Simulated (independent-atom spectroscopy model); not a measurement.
## X-ray reflectivity of LiF / La / V / B₄C / GaN

Model calculation of the specular X-ray reflectivity by Parratt recursion with Névot-Croce roughness and Henke factors; no beam divergence or background; θ is the grazing angle of incidence, not 2θ. Photon energy 6930.3 eV; layers from the top.

```csv
layer,density (g/cm³),thickness (nm),roughness of its top (nm)
LiF,2.44,38,0.65
La,5.69,4.36,0.56
V,5.73,10,0.16
B₄C,2.27,5.33,0.94
GaN,6.15,substrate,0.99
```

```
θ (°)  log₁₀ R
 0.07     0.00
 0.09     0.00
 0.11     0.00
 0.13     0.00
 0.15     0.00
 0.17     0.00
 0.19    -0.01
 0.21    -0.01
 0.23    -0.01
 0.25    -0.02
 0.27    -0.18
 0.29    -0.24
 0.31    -0.20
 0.33    -0.55
 0.35    -0.88
 0.37    -1.03
 0.39    -0.36
 0.41    -0.75
 0.43    -1.11
 0.45    -1.00
 0.47    -1.19
 0.49    -2.15
 0.51    -2.01
 0.53    -1.60
 0.55    -1.87
 0.57    -2.16
 0.59    -1.67
 0.61    -1.55
 0.63    -1.79
 0.65    -2.42
 0.67    -2.54
 0.69    -2.30
 0.71    -2.53
 0.73    -3.38
 0.75    -2.93
 0.77    -2.63
 0.79    -2.86
 0.81    -3.49
 0.83    -2.87
 0.85    -2.53
 0.87    -2.54
 0.89    -2.83
 0.91    -3.47
 0.93    -3.93
 0.95    -3.34
 0.97    -3.03
 0.99    -2.93
 1.01    -3.01
 1.03    -3.36
 1.05    -3.85
 1.07    -3.46
 1.09    -3.18
 1.11    -3.20
 1.13    -3.52
 1.15    -4.21
 1.17    -5.11
 1.19    -5.19
 1.21    -4.53
 1.23    -3.79
 1.25    -3.48
```

The reflectivity stays below one half from 0.33° on. Away from its ends the grid shows 11 minima deeper than 0.02 in log₁₀ R, and log₁₀ R is -3.5 at 1.25°.
